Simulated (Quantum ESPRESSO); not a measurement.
## Quadrupole interaction in RbAlF₄ (changed cell)

```
CELL_PARAMETERS angstrom
      3.61015     0.00000     0.00000
      0.00000     3.61015     0.00000
      0.00000     0.00000     6.39879
ATOMIC_POSITIONS crystal
  Rb 0.00000 0.00000 0.00000
  Al 0.50000 0.50000 0.50000
  F  0.50000 0.50000 0.78058
  F  0.50000 0.50000 0.21942
  F  0.50000 0.00000 0.50000
  F  0.00000 0.50000 0.50000
```
The cell was made here from a computed Materials Project entry: strained by +2 % along the unique axis and by -1 % across it, atoms relaxed (PBE without dispersion, pw.x of a modified build of Quantum ESPRESSO, symmetry kept). The parent is RbAlF4 in P4/mmm; whether this form has been observed was not checked. Stability against distortions was not tested.

Computed: field gradients by a PBE PAW density (pw.x of Quantum ESPRESSO, JTH datasets) with the all-electron reconstruction of Petrilli and co-workers, 22.5 Ha, k-mesh 6×6×4 through Γ.

```
site             site symmetry  Vzz (a.u.)   η_Q  ∣C_Q∣ (MHz)
---------------  -------------  ----------  ----  -----------
Rb (atom 1)              4/mmm       0.064  0.00  4.13 (⁸⁵Rb)
Al (atom 2)              4/mmm      -0.176  0.00  6.05 (²⁷Al)
F1 (atoms 3, 4)            4mm       0.648  0.00            –
F2 (atoms 5, 6)            mmm       1.217  0.03            –
```

Quadrupole moments taken as inputs (sizes, barn, from the tables of PySCF and pymatgen): ⁸⁵Rb 0.276, ²⁷Al 0.1466.

Convention: |Vzz| is the largest principal value, η_Q = (Vxx − Vyy)/Vzz, |C_Q| = |eQVzz/h|. Cores are frozen. Against all-electron runs on small test molecules, this scheme's |Vzz| missed by −7 % on Al, −6 to +4 % (−29 % in KF) on F. Rb had no test against all-electron runs. The structure is static (0 K, no zero-point motion).
